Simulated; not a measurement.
A: TiB2 (AlB2 type, space group P6/mmm), a = 3.025 Å, b = 3.025 Å, c = 3.223 Å, α = 90.00°, β = 90.00°, γ = 120.00°
B: Cu$_{3}$Sn (space group P6_3/mmc), a = 5.510 Å, b = 5.510 Å, c = 4.275 Å, α = 90.00°, β = 90.00°, γ = 120.00°
C: SrGaSnH (space group P3m1), a = 4.447 Å, b = 4.447 Å, c = 5.164 Å, α = 90.00°, β = 90.00°, γ = 120.00°

Scan: energy against volume (even scaling of the relaxed cell, symmetry kept). All come from one method, each on a k mesh of its own. All were relaxed with their symmetry unable to fall. Cu3Sn is run without spin polarisation. This structure of Cu3Sn comes from the Materials Project and wasn't matched to a measured cell, so whether it has been observed is unchecked. TiB2 is run without spin polarisation.

Order them by bulk modulus at fixed cell shape (fitted) (highest first) at the level r2SCAN (plane waves to 500 eV, PAW, scalar-relativistic).

A (263 GPa), B (124 GPa), C (47.0 GPa)

(Under strain, the slope of the energy per volume gives the stress and its curvature an elastic modulus.)
